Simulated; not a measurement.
**Sensitivity of the gradients in MgAu4Se4Cl4O12 to the input**

Cell: a computed structure from the Materials Project (it need not be an observed phase), taken as it stands.

```cif
data_structure
_symmetry_space_group_name_H-M 'P 1'
_symmetry_Int_Tables_number 1
_cell_length_a 4.8078
_cell_length_b 10.0535
_cell_length_c 11.4006
_cell_angle_alpha 95.738
_cell_angle_beta 93.329
_cell_angle_gamma 93.912
_cell_volume 545.84
loop_
_atom_site_label
_atom_site_type_symbol
_atom_site_fract_x
_atom_site_fract_y
_atom_site_fract_z
_atom_site_occupancy
Mg1 Mg 0.16237 0.73243 0.30365 1
Se2 Se 0.21762 0.10498 0.27054 1
Se3 Se 0.75862 0.30596 0.92531 1
Se4 Se 0.34191 0.77435 0.03395 1
Se5 Se 0.70898 0.86381 0.73402 1
Au6 Au 0.94254 0.45017 0.20193 1
Au7 Au 0.97947 0.01027 0.99520 1
Au8 Au 0.97527 0.58577 0.81176 1
Au9 Au 0.00933 0.96412 0.50023 1
Cl10 Cl 0.61105 0.51637 0.67660 1
Cl11 Cl 0.20037 0.51717 0.37678 1
Cl12 Cl 0.73453 0.76382 0.44179 1
Cl13 Cl 0.29685 0.15560 0.54853 1
O14 O 0.29135 0.04533 0.12475 1
O15 O 0.32601 0.64253 0.92223 1
O16 O 0.89521 0.14776 0.26122 1
O17 O 0.98234 0.81566 0.02733 1
O18 O 0.34943 0.69775 0.15937 1
O19 O 0.02522 0.20728 0.97336 1
O20 O 0.68637 0.39948 0.05139 1
O21 O 0.00488 0.77722 0.76051 1
O22 O 0.16269 0.93484 0.33712 1
O23 O 0.01919 0.40009 0.85748 1
O24 O 0.66483 0.96200 0.86600 1
O25 O 0.87580 0.99400 0.66633 1
```

Atom numbers follow the list; atoms alike are taken as one site, whose name carries the number of the first.

Reference run. Method: Kohn–Sham DFT, PBE, plane waves and PAW, scalar-relativistic, 420 eV cutoff, Γ-centred 6×3×3 k-points, Fermi–Dirac smearing 0.05 eV.

Question: The input is changed as follows: `magnetization`: not typed → {spin_polarized: true}; `hamiltonian.hubbard`: not typed → {sites: [{species: Au, l: d, u_eff: 2.0}], double_counting: fll}. What happens to V_zz (10²¹ V/m²) and η?

Answer: 

| site | atom | V_zz reference | η reference | V_zz changed | η changed |
| --- | --- | --- | --- | --- | --- |
| Mg | 1 | 3.52 | 0.16 | 3.54 | 0.15 |
| Se2 | 2 | -35.9 | 0.31 | -35.9 | 0.31 |
| Se3 | 3 | -31.2 | 0.14 | -31.2 | 0.13 |
| Se4 | 4 | -32.0 | 0.36 | -32.0 | 0.36 |
| Au6 | 6 | -21.8 | 0.54 | -27.2 | 0.42 |
| Au7 | 7 | 7.35 | 0.71 | 7.07 | 0.74 |
| Au8 | 8 | -10.23 | 0.94 | -9.67 | 0.99 |
| Au9 | 9 | -8.40 | 0.31 | -7.35 | 0.43 |
| Cl11 | 11 | 16.88 | 0.75 | 16.80 | 0.76 |
| Cl13 | 13 | 33.5 | 0.07 | 33.8 | 0.07 |
| O16 | 16 | 12.76 | 0.31 | 12.75 | 0.31 |
| O22 | 22 | -15.21 | 0.71 | -15.30 | 0.72 |

The largest change of V_zz is on Au6, from -21.8 to -27.2. In per cent, |V_zz| changes by +1 on Mg, 0 on Se, -12 to +25 on Au, -1 to +1 on Cl, 0 to +1 on O (all sites that start above 0.5). The table leaves out 13 of the 25 sites, with |V_zz| up to 31.87; their tensors move by 0.28 at most along any direction. The statements above cover all sites. SCF iterations: 12 and 16. New warnings: no starting moments.

On the reference run: The largest force is 0.4 eV/Å, so the atoms aren't at the calculated equilibrium and relaxing them would move these values. Spin–orbit coupling is left out, which by the program's warning shifts gradients at and beside heavy atoms such as Au by some per cent, and by up to a factor of two.

Time and hardware: of two timed runs behind this (inputs of 25 atoms), the shorter took 10 min of wall time and the longer 12 min, on 2 threads of Intel Xeon at 2.5 GHz (Skylake/Cascade Lake). Launch command: `dft run input.yaml --threads 2 --pin off --max-ram 5120MiB --backend cpu --events-out ev --progress --plain --runs-dir out`. The hosts were shared, so the times are rough. The program was a development build.
